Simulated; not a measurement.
Re:
```
CELL_PARAMETERS angstrom
     -1.54270     1.54270     1.54270
      1.54270    -1.54270     1.54270
      1.54270     1.54270    -1.54270
ATOMIC_POSITIONS crystal
  Re 0.00000 0.00000 0.00000
```

Relaxed with PBEsol. Special points in fractions of this cell's reciprocal vectors: Γ (0.000, 0.000, 0.000); H (0.500, -0.500, 0.500); N (0.000, 0.000, 0.500); P (0.250, 0.250, 0.250).

**Question.** List the band energies nearest the Fermi level at these points for PBEsol (plane waves, PAW).

**Answer.** In eV from the Fermi level; about four levels below and three above (degenerate sets whole), none deeper than 8.9 eV; … stands for higher levels left out; points with the same levels are listed once.

```
k              below           above
-  -----------------  --------------
Γ  -2.76 -2.76 -2.76     0.73 0.73 …
H        -7.24 -7.24  3.59 3.59 3.59
N  -7.61 -5.05 -0.06  0.63 1.53 4.55
P  -4.28 -4.28 -4.28  1.69 1.69 6.01
```

Space group Im-3m (bcc (W type)). The start of the workflow was typed in or built on a structure type; the Crystallography Open Database copy checked does not list it. It is not the phase usual at ambient conditions (space group No. 194). The PBEsol relaxation kept the symmetry of its start. At this level the phase is mechanically unstable. The run is not spin-polarised. Spin–orbit coupling is left out wherever it is not named.

Potentials: the earlier of the program's two PAW sets. The files were generated under PBE; for other functionals the program regenerates the frozen cores, and for LDA and PBEsol the local potential too.
